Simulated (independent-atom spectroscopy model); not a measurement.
## EuMo₆Se₈: ion backscattering

Material: EuMo₆Se₈, density 6.994 g/cm³ (from a DFT-relaxed cell). Calculated for a thin film: kinematic factor at the mean atomic weight, Rutherford cross section in the laboratory frame with L'Ecuyer screening, area = atoms × cross section. Energy loss, isotope splitting and nuclear resonances are left out, resolution is ideal, and atoms about as light as the ion give no peak.

Conditions: 2.3 MeV ⁴He ions, scattering angle 165°.

| energy (keV) | assignment | relative intensity | kinematic factor | cross section (b/sr) |
| --- | --- | --- | --- | --- |
| 1884 | Se | 87.4 | 0.8192 | 1.16 |
| 1952 | Mo | 100.0 | 0.8486 | 1.77 |
| 2074 | Eu | 37.4 | 0.9016 | 3.98 |

Q: How do the shares of the listed intensity compare with the atomic fractions?

A: Mo: 44.5 % of the intensity, 40.0 % of the atoms; Se: 38.9 % of the intensity, 53.3 % of the atoms; Eu: 16.6 % of the intensity, 6.7 % of the atoms. The Rutherford cross section grows roughly as Z².
